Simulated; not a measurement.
The cell whose phonons are given is a generated cell of Cd: the first start was made by placing the elements on the sites of a structure type, and the end was not matched to a known phase here, so it may be hypothetical. Known forms of Cd include space group No. 194.

Phonons of a relaxed structure of Cd by density-functional perturbation theory (low response-accuracy setting, no LO–TO term) at Γ and zone-boundary points with q components 0 or ½ of the primitive reciprocal vectors. Calculation: PBE (plane waves to 420 eV, PAW, scalar-relativistic). Γ-centred k-mesh 18×18×16, Fermi–Dirac smearing 0.05 eV. The values are rounded to 5 cm⁻¹; in metals and narrow-gap cells they move by 10 % and more with mesh and smearing.

```xyz
1
Lattice="3.0555 0.0000 0.0000 -1.5277 2.6461 0.0000 0.0000 0.0000 3.1222" Properties=species:S:1:pos:R:3 pbc="T T T"
Cd     0.0000     0.0000     0.0000
```

Space group P6/mmm (No. 191), AFLOW prototype A_hP1_191_a (A_f, as in Sn).

```csv
q,wavenumbers (cm⁻¹; i marks imaginary)
Γ,0 (×3)
"M (½, 0, 0)","10i, 55, 125"
"A (0, 0, ½)","30i (×2), 95"
"L (½, 0, ½)","55, 75, 120"
```

It is dynamically unstable: imaginary modes at A (0, 0, ½) (30i cm⁻¹).

Following the mode at A (0, 0, ½) (one member of a degenerate set): The pattern moves Cd by 1.00 (largest amplitude of each element, relative to the largest of all) and lowers the symmetry to Cmcm (No. 63) in a cell of 2 atoms. On relaxation it does not go back: it reaches P6₃/mmc (No. 194), hcp (Mg type), 0.07 eV/atom below the parent; volume -9.2 %.

```cif
data_Cd2
_chemical_formula_sum 'Cd2'
_space_group_name_H-M_alt 'P63/mmc'
_space_group_IT_number 194
_space_group_name_Hall '-P 6c 2c'
_cell_length_a 3.01589
_cell_length_b 3.01589
_cell_length_c 5.82177
_cell_angle_alpha 90.000
_cell_angle_beta 90.000
_cell_angle_gamma 120.000
loop_
_atom_site_label
_atom_site_type_symbol
_atom_site_symmetry_multiplicity
_atom_site_Wyckoff_symbol
_atom_site_fract_x
_atom_site_fract_y
_atom_site_fract_z
_atom_site_occupancy
Cd1 Cd 2 d 0.66667 0.33333 0.25000 1
```

No spin polarisation in the result.
